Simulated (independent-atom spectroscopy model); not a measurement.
## Ion backscattering of LaB₄Ir₄

Material: LaB₄Ir₄, density 13.323 g/cm³ (from a DFT-relaxed cell). Simulated ion backscattering from a thin film (Rutherford cross sections with L'Ecuyer screening, mean atomic weights, no energy loss or resonances); ideal resolution, and atoms about as light as the ion give no peak.

Input settings:

```yaml
task: "rbs"
elements: ["La", "B", "Ir"]
counts: [1, 4, 4]
density: 13.323   # g/cm^3
ion: "Li"
ion_energy: 2.0   # MeV
scattering_angle: 170   # deg
```

Conditions: 2 MeV ⁷Li ions, scattering angle 170°.

```
energy (keV)  assignment  relative intensity  kinematic factor  cross section (b/sr)
          92           B                0.15            0.0462                0.0251
        1636          La                13.8            0.8182                  9.41
        1730          Ir               100.0            0.8651                  17.1
```
